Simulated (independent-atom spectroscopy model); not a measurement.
Simulated ion backscattering from a thin film (Rutherford cross sections with L'Ecuyer screening, mean atomic weights, no energy loss or resonances); ideal resolution, and atoms about as light as the ion give no peak. Conditions: 2 MeV ⁴He ions, scattering angle 165°.

Question: Which composition gives this spectrum?

| energy (keV) | relative intensity |
| --- | --- |
| 1438 | 20.8 |
| 1508 | 14.6 |
| 1638 | 100.0 |

In this model the signal per atom, relative to the largest, is 0.416 for the peak at 1438, 0.583 for the peak at 1508, 1.00 for the peak at 1638.

A. Ti₂Fe₃Se₄
B. Ti₂FeSe₂
C. Ti₂FeSe₄
D. Ti₄FeSe₈

Answer: C. Assignments: 1438 Ti, 1508 Fe, 1638 Se. Intensity over signal per atom gives Ti 20.8/0.416 ≈ 50, Fe 14.6/0.583 ≈ 25, Se 100.0/1.00 ≈ 100, in the ratio 2 : 1 : 4.
